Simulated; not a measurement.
Si:
```cif
data_Si24
_chemical_formula_sum 'Si24'
_space_group_name_H-M_alt 'Cmcm'
_space_group_IT_number 63
_space_group_name_Hall '-C 2c 2'
_cell_length_a 3.82393
_cell_length_b 10.69642
_cell_length_c 12.65235
_cell_angle_alpha 90.000
_cell_angle_beta 90.000
_cell_angle_gamma 90.000
loop_
_space_group_symop_operation_xyz
  'x, y, z'
  '-x, -y, -z'
  '-x, -y, z+1/2'
  'x, y, -z+1/2'
  'x, -y, -z'
  '-x, y, z'
  '-x, y, -z+1/2'
  'x, -y, z+1/2'
  'x+1/2, y+1/2, z'
  '-x+1/2, -y+1/2, -z'
  '-x+1/2, -y+1/2, z+1/2'
  'x+1/2, y+1/2, -z+1/2'
  'x+1/2, -y+1/2, -z'
  '-x+1/2, y+1/2, z'
  '-x+1/2, y+1/2, -z+1/2'
  'x+1/2, -y+1/2, z+1/2'
loop_
_atom_site_label
_atom_site_type_symbol
_atom_site_symmetry_multiplicity
_atom_site_Wyckoff_symbol
_atom_site_fract_x
_atom_site_fract_y
_atom_site_fract_z
_atom_site_occupancy
Si1 Si 8 f 0.00000 0.24298 0.55490 1
Si2 Si 8 f 0.00000 0.57127 0.15720 1
Si3 Si 8 f 0.00000 0.02882 0.59063 1
```
(The calculation used a cell of 12 atoms; values per cell refer to that cell.)

Relaxed with PBEsol.

### Question
Decompose the optical modes at the zone centre into irreducible representations, and say which are infrared and Raman allowed.

### Answer
Point group mmm: Γ_opt = 6Ag + 3Au + 3B1g + 5B1u + 3B2g + 5B2u + 6B3g + 2B3u. Infrared: B1u, B2u, B3u. Raman: Ag, B1g, B2g, B3g.

### Question
Assign frequencies (DFPT, PBEsol in a plane-wave PAW code).

### Answer
B1u 55, Au 63, Au 82, B3u 84, B2g 110, B1g 117, Ag 152, B2u 156, B3g 160, B2u 164, B1u 183, B3g 244, B1u 290, Ag 365, B3g 387, Ag 397, B2u 408, B1u 416, B3g 422, B2u 427, Ag 440, B2g 443, B1g 444, B3g 454, B3u 469, Ag 471, Au 475, B1g 480, B2g 492, B1u 496, B3g 505, Ag 524, B2u 528 cm⁻¹.

Subscripts of B labels follow the axes of the standard setting.

The workflow started from a Materials Project entry (that database holds measured and hypothetical structures alike); the Crystallography Open Database copy checked does not list it. It is not the phase usual at ambient conditions (space group No. 227). The PBEsol relaxation kept the symmetry of its start; phonons on a q-mesh show no instability.

Potentials: the later of the program's two PAW sets.
